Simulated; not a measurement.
Al2Cu:
Space group I4/mcm (No. 140); a = 5.995 Å, b = 5.995 Å, c = 4.825 Å, α = 90.00°, β = 90.00°, γ = 90.00°

```csv
atom,site,symmetry,x,y,z
Cu,4a,422,0.0000,0.0000,0.2500
Al,8h,m.2m,0.3407,0.1593,0.0000
```
(The calculation used a cell of 6 atoms; values per cell refer to that cell.)

Relaxed with PBEsol.

Question: Which orbitals make up the states near the Fermi level in DFT-PBEsol with PAW potentials?

Answer: Within 0.5 eV of the Fermi level: Al 3p 58 %, Al 3s 23 %, Cu 3d 9 %, outside the projected shells 6 %. Projections are on Löwdin-orthogonalised atomic valence shells; empty p or d shells of many metals are not among them.

Question: Tabulate the density of states.

Answer: States/eV per cell of 6 atoms, in 0.25 eV bins, energy from the Fermi level.

```csv
E (eV),total,Cu 3d,Al 3p,Al 3s
-7.85,1.18,0.04,0.60,0.37
-7.60,1.24,0.06,0.63,0.38
-7.35,1.34,0.09,0.68,0.40
-7.10,1.42,0.12,0.72,0.41
-6.85,1.47,0.16,0.73,0.43
-6.60,1.63,0.22,0.78,0.48
-6.35,1.83,0.33,0.84,0.51
-6.10,2.04,0.49,0.86,0.53
-5.85,2.43,0.80,0.91,0.56
-5.60,3.28,1.53,0.96,0.62
-5.35,5.20,3.37,0.97,0.67
-5.10,6.19,4.74,0.79,0.46
-4.85,6.56,5.35,0.74,0.28
-4.60,8.12,6.59,0.98,0.25
-4.35,9.87,8.62,0.82,0.22
-4.10,18.31,16.68,1.14,0.26
-3.85,8.44,7.32,0.66,0.28
-3.60,5.71,4.51,0.73,0.35
-3.35,10.04,8.52,0.97,0.41
-3.10,4.13,2.50,1.09,0.41
-2.85,2.98,1.24,1.25,0.35
-2.60,2.19,0.73,0.99,0.35
-2.35,2.33,0.63,1.18,0.38
-2.10,2.35,0.55,1.26,0.40
-1.85,2.38,0.58,1.29,0.36
-1.60,1.96,0.36,1.12,0.34
-1.35,1.86,0.26,1.14,0.33
-1.10,2.03,0.23,1.31,0.34
-0.85,2.13,0.23,1.32,0.41
-0.60,2.55,0.30,1.47,0.56
-0.35,2.38,0.25,1.37,0.55
-0.10,2.17,0.20,1.25,0.52
0.15,1.76,0.14,1.00,0.43
0.40,1.66,0.12,0.99,0.38
0.65,1.60,0.10,0.98,0.35
0.90,1.50,0.09,0.92,0.32
1.15,1.64,0.10,0.96,0.37
1.40,1.92,0.11,1.07,0.44
1.65,1.80,0.11,0.91,0.44
1.90,2.11,0.12,1.00,0.50
2.15,2.27,0.11,1.09,0.51
2.40,2.57,0.11,1.25,0.59
2.65,2.90,0.11,1.41,0.67
2.90,2.56,0.09,1.25,0.59
3.15,2.44,0.08,1.20,0.56
3.40,2.49,0.07,1.23,0.57
3.65,2.72,0.07,1.33,0.64
3.90,2.44,0.05,1.18,0.54
4.15,2.42,0.05,1.16,0.52
4.40,2.36,0.04,1.14,0.49
4.65,2.76,0.05,1.37,0.52
```

Symmetry was held in the PBEsol relaxation; of distortions, only those at the zone centre were tested. No spin polarisation was allowed. Axis ratios of metals converge slowly with the k-mesh, so a and c are less sure than the volume.

Potentials: the earlier of the program's two PAW sets. The files were generated under PBE; for other functionals the program regenerates the frozen cores, and for LDA and PBEsol the local potential too.
